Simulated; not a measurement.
Unnamed-code input:

Unnamed-code input:
```yaml
crystal:
  lattice:
    - [3.9745366865, 0.0, 0.0]
    - [0.0, 3.9745366865, 0.0]
    - [0.0, 0.0, 6.9338329593]
  atoms:
    - { symbol: Si, position: [0.0, 0.0, 0.5] }
    - { symbol: Sn, position: [0.5, 0.5, 0.0] }
    - { symbol: Pd, position: [0.0, 0.0, 0.0] }
    - { symbol: Pd, position: [0.5, 0.0, 0.7043198013] }
    - { symbol: Pd, position: [0.5, 0.0, 0.2956801987] }
    - { symbol: Pd, position: [0.0, 0.5, 0.7043198013] }
    - { symbol: Pd, position: [0.0, 0.5, 0.2956801987] }
kpoints:
  mp_grid: { grid: [10, 10, 6] }
  band_path:
    path:
      - [[0.0, 0.0, 0.0], [0.0, 0.5, 0.0], [0.5, 0.5, 0.0], [0.0, 0.0, 0.0], [0.0, 0.0, 0.5], [0.0, 0.5, 0.5], [0.5, 0.5, 0.5], [0.0, 0.0, 0.5]]  # Γ-X-M-Γ-Z-R-A-Z
      - [[0.0, 0.5, 0.0], [0.0, 0.5, 0.5]]  # X-R
      - [[0.5, 0.5, 0.0], [0.5, 0.5, 0.5]]  # M-A
    npoints: 12
hamiltonian:
  xc: r2scan
  pseudopotentials: { kind: paw }
scf:
  n_extra_bands: 14
  convergence: { dr2_threshold: 0.0000000001 }
  occupations: { method: gaussian, width: 0.05 }
checkpoint: { write: metal.run }
output:
  forces: true
  stress: true
  eigenvalues: true
  cutoff_correction: 700 eV
  dos:
    e_range: [-15.0, 12.0]
    de: 0.05
    nscf_kmesh: { grid: [16, 16, 9] }
    projected: { site_lists: { cell: [Pd, Si, Sn] } }
```

Output (shortened):

```
Pseudopotentials: kind: paw
Pseudopotential: Si, paw, valence charge 4
Pseudopotential: Sn, paw, valence charge 14
Pseudopotential: Pd, paw, valence charge 18
Functional definition: r2SCAN
Crystal: 7 atoms, lattice volume = 109.533 Å³
Basis set: ecut = 500 eV, 2769 PW (Γ), exchange–correlation on 120×120×216 points (64 copies of the dense FFT grid, shifted against one another)
Bands: 68, of which v1, the nominal top of the filled ones, is band 54 counted from 1 (53 counted from 0)
Symmetry: 16 space group operations
Space group: P4/mmm (ITA 123), of the structure as read, at distance tolerance 4.8e-5 Å
k-points: 84 of 600
PAW frozen core: Si, regenerated for the run's functional
PAW frozen core: Sn, regenerated for the run's functional
PAW frozen core: Pd, regenerated for the run's functional
Initial wavefunctions: pseudopotential atomic-orbital guess
Eigensolver: davidson
Functional: x = r2scan, c = r2scan; τ floored in thin density (d = 2e-4 eV/Å³)
SCF iter   1: F=—  HF=-41610.689520 eV  |F-HF|=—  |Δ(HF+E_count)|=         —  Δρ=1.31e-2  dr2=1.43e-1  dr2_τ=4.90e-2  ethr=1.77e-3  ⟨swp⟩=5.9  Hψ=22411  notcnv=0  defer=54
all-band conjugate gradients solve this SCF's bands
preconditioner: auto → Kerker (q_TF=auto, 2.722 Å⁻¹)
SCF iter   2: F=—  HF=-41610.748146 eV  |F-HF|=—  |Δ(HF+E_count)|=   5.86e-2  Δρ=6.62e-3  dr2=2.60e-2  dr2_τ=2.49e-3  ethr=1.33e-4  ⟨swp⟩=2.1  Hψ=8909  notcnv=0  defer=686
SCF iter   3: F=—  HF=-41610.745845 eV  |F-HF|=—  |Δ(HF+E_count)|=   2.30e-3  Δρ=2.44e-3  dr2=8.95e-3  dr2_τ=3.56e-4  ethr=2.41e-5  ⟨swp⟩=2.1  Hψ=9208  notcnv=0  defer=686
SCF iter   4: F=—  HF=-41610.744666 eV  |F-HF|=—  |Δ(HF+E_count)|=   1.18e-3  Δρ=5.99e-4  dr2=9.74e-4  dr2_τ=1.51e-5  ethr=8.29e-6  ⟨swp⟩=2.1  Hψ=7105  notcnv=0  defer=686
SCF iter   5: F=—  HF=-41610.744672 eV  |F-HF|=—  |Δ(HF+E_count)|=   6.43e-6  Δρ=3.17e-4  dr2=1.32e-4  dr2_τ=7.71e-6  ethr=9.02e-7  ⟨swp⟩=2.0  Hψ=7433  notcnv=0  defer=686
SCF iter   6: F=—  HF=-41610.744688 eV  |F-HF|=—  |Δ(HF+E_count)|=   1.57e-5  Δρ=1.95e-4  dr2=5.76e-5  dr2_τ=4.57e-6  ethr=1.22e-7  ⟨swp⟩=2.0  Hψ=8129  notcnv=0  defer=686
SCF iter   7: F=—  HF=-41610.744686 eV  |F-HF|=—  |Δ(HF+E_count)|=   1.64e-6  Δρ=5.35e-5  dr2=3.10e-6  dr2_τ=1.42e-7  ethr=5.34e-8  ⟨swp⟩=2.0  Hψ=8105  notcnv=0  defer=686
SCF iter   8: F=—  HF=-41610.744689 eV  |F-HF|=—  |Δ(HF+E_count)|=   2.22e-6  Δρ=1.70e-5  dr2=4.38e-7  dr2_τ=6.41e-9  ethr=2.87e-9  ⟨swp⟩=2.0  Hψ=7781  notcnv=0  defer=686
SCF iter  12: F=-41610.744689 eV  HF=-41610.744689 eV  |F-HF|=7.28e-12  |Δ(HF+E_count)|=  1.24e-10  Δρ=1.33e-7  dr2=2.97e-11  dr2_τ=3.22e-12  ethr=1.00e-12  ⟨swp⟩=10.1  Hψ=25891  notcnv=0
SCF 1 converged in 12 iterations: F = -41610.744689 eV  dr2 = 2.97e-11
NSCF: frozen V_eff on 111 k-points
NSCF: frozen V_eff on 225 k-points
SCF converged after 12 iterations
Free energy (F): -41610.744689 eV
Harris-Foulkes:  -41610.744689 eV  (|F-HF|=7.28e-12)
Internal energy: -41610.743938 eV  (E = F + TS)
E sigma→0 (E₀):  -41610.744313 eV
Entropy (-TS):   -0.000751 eV (-0.107 meV/atom)
Estimated correction to a cutoff of 700 eV: -0.028045 eV
Fermi energy:    17.643424 eV
--- Per-component energies (eV) ---
  E_band       = -959.905400
  E_kinetic    = 2812.861050
  E_local      = -10902.398306  (includes V_loc(G=0)·N_el)
  E_nonlocal   = 1078.755969
  E_hartree    = 4696.379481
  E_xc         = -1231.082081
  E_vxc        = -1324.392424  (∫ρ·V_xc dr)
  E_paw        = -23544.338763  (= ΣΔE_a)
  E_vpaw       = -2113.186975  (= ΣTr[D̂ρ^β])
  E_aug_tail   = 0.000533  (compensation charges beyond the density's cutoff)
  E_vtau       = 95.695892  (kinetic-family band-sum trace: ∫τ·v_τ [+ j·A + Jᵃ·Aᵃ] dr)
  E_ewald      = -14519.320275
  E_core_change = -1.601546  (= ΣΔE_core)
  E_smearing   = -0.000751  (= −TS)
  E_closure    = 0.000000  (closes the sum)
  Σ components = -41610.744689   (vs F -41610.744689, Δ=0.00e0)
  [band-id]    e_kinetic+e_local+e_nonlocal+2·e_hartree+e_vxc+e_vpaw+e_augmentation_tail+e_vtau = -959.905299   (vs E_band -959.905400, Δ=1.02e-4)
--- Forces (eV/Å), atoms counted from 1 ---
  atom   1  Si     0.00000000     0.00000000     0.00000000
  atom   2  Sn     0.00000000     0.00000000     0.00000000
  atom   3  Pd     0.00000000     0.00000000     0.00000000
  atom   4  Pd     0.00000000     0.00000000     0.00006097
  atom   5  Pd     0.00000000     0.00000000    -0.00006097
  atom   6  Pd     0.00000000     0.00000000     0.00006097
  atom   7  Pd     0.00000000     0.00000000    -0.00006097
  max |Σ_I F_I| component: 0.0 eV/Å
--- Stress (GPa, compression-positive) ---
       -0.002050       0.000000       0.000000
        0.000000      -0.002050       0.000000
        0.000000       0.000000       0.002451
  P = ⅓ Tr σ = -0.0005 GPa (-0.005 kbar)
  The stress holds the Pulay correction. Without it, at fixed plane waves, as pw.x and ABINIT print it: P = -0.1914 GPa
  The stress includes an estimate of the error left by incomplete SCF convergence (largest component -0.0001 GPa).
--- Band table (eV; the first three rows and the last of 84) ---
  k-point 0: bands = ["-69.4006", "-69.3931", "-69.3700", "-69.3633", "-69.0975", "-34.4215", "-34.4215", "-34.4052", "-34.4052", "-34.3755", "-34.3353", "-34.2985", "-34.2492", "-34.1689", "-34.1689", "-34.1612", "-34.1612", "-34.0597", "-34.0597", "-33.9221", "-4.7010", "-4.6950", "-4.6700", "-4.6688", "-4.6688", "6.7618", "8.3224", "10.7538", "12.1175", "12.1175", "12.2958", "12.5849", "12.7178", "12.9640", "12.9753", "12.9998", "13.2783", "13.2783", "14.6229", "14.6229", "14.8717", "15.1878", "15.2443", "15.3967", "15.4565", "15.4565", "15.9851", "16.0190", "16.1406", "16.1406", "16.1961", "17.0530", "17.0895", "17.4576", "17.4576", "21.2864", "21.5617", "22.1533", "22.1533", "23.5217", "23.6827", "23.6827", "23.9190", "25.1358", "26.4903", "26.9794", "27.0529", "28.7994"]
  k-point 1: bands = ["-69.4005", "-69.3932", "-69.3700", "-69.3633", "-69.0975", "-34.4205", "-34.4205", "-34.4063", "-34.4063", "-34.3784", "-34.3351", "-34.2949", "-34.2494", "-34.1687", "-34.1687", "-34.1613", "-34.1613", "-34.0596", "-34.0596", "-33.9229", "-4.7009", "-4.6950", "-4.6700", "-4.6688", "-4.6688", "6.8443", "8.1930", "10.7214", "12.1021", "12.1021", "12.2029", "12.6037", "12.7714", "12.9497", "13.0469", "13.1004", "13.3466", "13.3466", "14.6885", "14.6885", "14.8799", "14.9512", "15.2516", "15.3083", "15.3083", "15.5213", "15.9118", "15.9118", "15.9723", "16.0392", "16.3949", "17.0532", "17.0892", "17.8703", "17.8703", "20.6552", "21.6740", "21.6740", "21.9432", "23.5296", "23.8629", "24.1205", "24.1205", "25.1356", "26.2100", "27.1745", "27.2626", "28.7119"]
  k-point 2: bands = ["-69.4002", "-69.3935", "-69.3700", "-69.3633", "-69.0974", "-34.4177", "-34.4177", "-34.4091", "-34.4091", "-34.3836", "-34.3347", "-34.2882", "-34.2498", "-34.1685", "-34.1685", "-34.1615", "-34.1615", "-34.0595", "-34.0595", "-33.9244", "-4.7009", "-4.6950", "-4.6700", "-4.6688", "-4.6688", "7.0793", "7.8641", "10.6852", "12.0497", "12.0733", "12.0733", "12.6526", "12.8685", "12.8875", "13.2127", "13.2713", "13.5088", "13.5088", "14.4527", "14.8574", "14.8574", "14.8962", "14.9768", "14.9768", "15.4940", "15.5986", "15.5986", "15.7568", "15.9719", "16.0409", "16.6600", "17.0535", "17.0889", "18.6646", "18.6646", "19.8085", "20.8128", "20.8128", "22.3031", "23.5446", "23.7039", "24.8431", "24.8431", "25.1355", "25.9839", "27.3003", "27.4469", "28.1079"]
  k-point 83: bands = ["-69.3849", "-69.3849", "-69.3782", "-69.3782", "-69.0978", "-34.5024", "-34.4781", "-34.3539", "-34.3539", "-34.3053", "-34.2967", "-34.2843", "-34.2843", "-34.2784", "-34.2699", "-34.1032", "-34.0967", "-34.0520", "-34.0520", "-33.9242", "-4.7093", "-4.6767", "-4.6767", "-4.6483", "-4.6427", "8.5710", "9.0788", "11.7589", "11.7589", "12.4903", "12.7843", "12.7843", "12.9198", "13.5223", "13.5223", "13.6918", "13.6918", "14.1102", "14.5282", "14.7429", "14.7429", "14.7444", "14.8212", "14.8870", "14.8870", "14.8991", "14.8991", "15.2969", "15.4164", "15.8803", "15.9540", "15.9902", "16.2804", "16.9585", "17.7433", "17.7433", "18.3389", "18.3389", "22.8016", "22.9770", "24.0711", "24.0711", "24.7641", "24.8338", "24.8338", "25.2424", "29.4020", "31.1696"]
  band table: 68 of 68 bands, residual norms ≤ 1.0e-3 eV
```

Cost: about 2.7 core-minutes (a rough figure) on shared cores.

The first step of the workflow began from a Materials Project structure, measured or hypothetical; the Crystallography Open Database copy checked does not list it. Whether it is the stable phase at ambient conditions was not checked. The r²SCAN relaxation kept the symmetry of its start; its stability against distortions is not shown here. The run is not spin-polarised. Scalar-relativistic: spin–orbit coupling is off unless named, which matters more the heavier the elements.

Potentials: the later of the program's two PAW sets.

The unnamed code is a plane-wave DFT program.
